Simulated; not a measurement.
What DFT gives for KNbSe2

```
K Se Nb
1.0
     3.45340    0.00000    0.00000
    -1.72670    2.99073    0.00000
     0.00000    0.00000   16.90974
K Se Nb
2 4 2
Direct
  0.00000 0.00000 0.00000
  0.00000 0.00000 0.50000
  0.33330 0.66670 0.15200
  0.66660 0.33330 0.65200
  0.33330 0.66670 0.34800
  0.66670 0.33340 0.84800
  0.00000 0.00000 0.25000
  0.00000 0.00000 0.75000
```

Method: r2SCAN, spin-orbit coupling; PAW, plane waves to 500 eV, 11×11×2 Γ-centred mesh, fermi-dirac occupations (width 0.1 eV), atoms fixed.

The state carries no moments; the state need not be the lowest.

**Band edges.** Within 0.7 eV of the edges, the states project mainly on Nb d (78 %) and Se p (14 %) below the gap and on Nb d (42 %), K s (27 %) and Se p (13 %) above it.
**Electronic structure.** The gap is 0.79 eV, indirect (the least direct gap found is 1.48 eV).
**Forces.** The largest is on Se3 (and as large on other atoms): 0.40 eV/Å, components (0.00, 0.00, -0.40). It makes 130° with the line to a nearest neighbour, Nb7 at 2.59 Å.
**Charges.** Bader charges in e: K +0.75, Nb +1.34, Se -1.05. In the mean Nb gives up most and Se takes most.
**Formation energy.** -1.13 eV an atom against the elements' usual phases (free molecules for gases, crystals otherwise, with no correction for O₂ or N₂), so it is bound against them; other compounds may still compete. Relaxing would lower it.
**Stress.** The pressure is 4.4 GPa (compression positive), so with the atoms held at these fractions the cell would first expand. The principal stresses -1.3, 7.3, 7.3 GPa differ, so its shape would change too.

Origin: a database entry at a rescaled volume.

Timing: the run behind this (8 atoms in its input) took 4.3 min of wall time on 4 threads (processor not recorded). The program was a development build.
